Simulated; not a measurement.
# Data sheet: YB (DFT)

YB:
```cif
data_B4Y4
_chemical_formula_sum 'B4 Y4'
_space_group_name_H-M_alt 'Fm-3m'
_space_group_IT_number 225
_space_group_name_Hall '-F 4 2 3'
_cell_length_a 5.36656
_cell_length_b 5.36656
_cell_length_c 5.36656
_cell_angle_alpha 90.000
_cell_angle_beta 90.000
_cell_angle_gamma 90.000
loop_
_atom_site_label
_atom_site_type_symbol
_atom_site_symmetry_multiplicity
_atom_site_Wyckoff_symbol
_atom_site_fract_x
_atom_site_fract_y
_atom_site_fract_z
_atom_site_occupancy
B1 B 4 a 0.00000 0.00000 0.00000 1
Y1 Y 4 b 0.50000 0.50000 0.50000 1
```
(The calculation used a cell of 2 atoms; values per cell refer to that cell.)

Space group Fm-3m (No. 225), rock salt; conventional cell a = b = c = 5.3666 Å, α = β = γ = 90.00°.

Method: the unnamed program at the r²SCAN level (PAW). Structure relaxed to zero pressure with the same functional. Other levels are named where they apply.

### Cell and energy

```yaml
volume_per_atom: 19.32 Å³
density: 4.29 g/cm³
Formation energy from the elements (no fitted shifts): 0.26 eV/atom
```

### Electronic structure

```yaml
electronic_character: metallic (no gap)
Density of states at the Fermi level: 1.7 states/eV per atom (mean over ±0.08 eV)
Gap with spin–orbit coupling: none (metallic)
```

### Mechanics

```yaml
Bulk modulus (Birch–Murnaghan fit): 89.4 GPa
Pressure derivative B′: 3.8
Elastic constants (relaxed ions, GPa): C11 = 180, C12 = 43.7, C44 = -23.1
mechanical_stability: unstable (C has a negative eigenvalue)
```

### Charges

```yaml
bader_charges: B -1.68, Y +1.68 e
```

A made-up cell: these elements were put on the sites of a structure type; neither database checked (COD, Materials Project) lists it. Whether it is the stable phase at ambient conditions was not checked. The cell was relaxed with r²SCAN under the symmetry of its start. The run is not spin-polarised. As this level gives no gap, shear constants depend on the k-mesh and smearing (Fermi–Dirac, 0.1 eV here). The references are the lowest solids computed at this level, not always the standard phases. Spin–orbit coupling is left out wherever it is not named.

Potentials: the earlier of the program's two PAW sets. The files were generated under PBE; for other functionals the program regenerates the frozen cores, and for LDA and PBEsol the local potential too.
